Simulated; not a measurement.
Calculated Sb-121 NMR of the central transition for TlSb₄F₁₃

Cell: a structure deposited in the COD whose atoms were relaxed with PBE, the cell held.

```cif
data_TlSb4F13
_symmetry_space_group_name_H-M 'I4/m'
_symmetry_Int_Tables_number 87
_cell_length_a 9.6370
_cell_length_b 9.6370
_cell_length_c 6.5840
_cell_angle_alpha 90.000
_cell_angle_beta 90.000
_cell_angle_gamma 90.000
loop_
_atom_site_label
_atom_site_type_symbol
_atom_site_symmetry_multiplicity
_atom_site_Wyckoff_symbol
_atom_site_fract_x
_atom_site_fract_y
_atom_site_fract_z
Tl Tl 2 b 0.0000 0.0000 0.5000
Sb Sb 8 h 0.2775 0.9934 0.0000
F6 F 2 a 0.0000 0.0000 0.0000
F7 F 8 h 0.3772 0.9390 0.5000
F11 F 16 i 0.1129 0.7909 0.7789
```

One atom of each set is listed; the run and its k-mesh use a cell of 18 atoms with edges of 7.57, 7.57, 7.57 Å.

Level of theory: DFT, PBE, plane waves and PAW, scalar-relativistic, 420 eV cutoff, Γ-centred 4×4×4 k-points, Fermi–Dirac smearing 0.02 eV.

Sb-121 has I = 5/2 and Q = -543.0 mb (Pyykkö 2018); at 35.2 T its Larmor frequency is ν₀ = 361.0 MHz (from the bare nuclear moment; shielding lowers the observed one by a per cent or two). Only the quadrupole interaction is simulated: positions count from each site's isotropic chemical shift, and shift anisotropy, dipolar and J coupling are left out.

**Question.** Simulate the second-order pattern (static powder, Gaussian broadening 500 kHz) of site Sb (3 F at 1.97–1.99 Å).

**Answer.** The calculation gives C_Q = 418 MHz and η = 0.15, so ν_Q = 62.6 MHz and the centre of gravity lies at -8092 ppm (-2921 kHz).

(offset (kHz), height): (-12082.7, 0), (-11255.0, 20), (-10427.3, 60), (-9599.6, 69), (-8772.0, 88), (-7944.3, 100), (-7116.6, 72), (-6288.9, 61), (-5461.2, 55), (-4633.5, 52), (-3805.8, 49), (-2978.2, 48), (-2150.5, 47), (-1322.8, 46), (-495.1, 46), (332.6, 38), (1160.3, 38), (1988.0, 42), (2815.7, 47), (3643.3, 57), (4471.0, 86), (5298.7, 85), (6126.4, 22), (6954.1, 0)

At Sb V_zz stands upright on the plane through its three neighbours (within 1°).

With ν_Q/ν₀ up to 0.17, terms beyond second order are no longer negligible.

Without spin–orbit coupling (the program notes it for Sb) the gradients can shift by some per cent, and by up to a factor of two, as the program warns. With these PAW files V_zz is typically within 2 to 3 % of all-electron values, but misses above 10 % occur on Sb.

The relaxation (7 steps) took 3 min of wall time (3 min of CPU time) and 0.78 GiB at its peak, on 1 thread of Arm Neoverse V2 (aarch64; 8 cores open to the job, memory cap 3.0 GiB, no GPU), a shared host with a load of 0.5 a core.
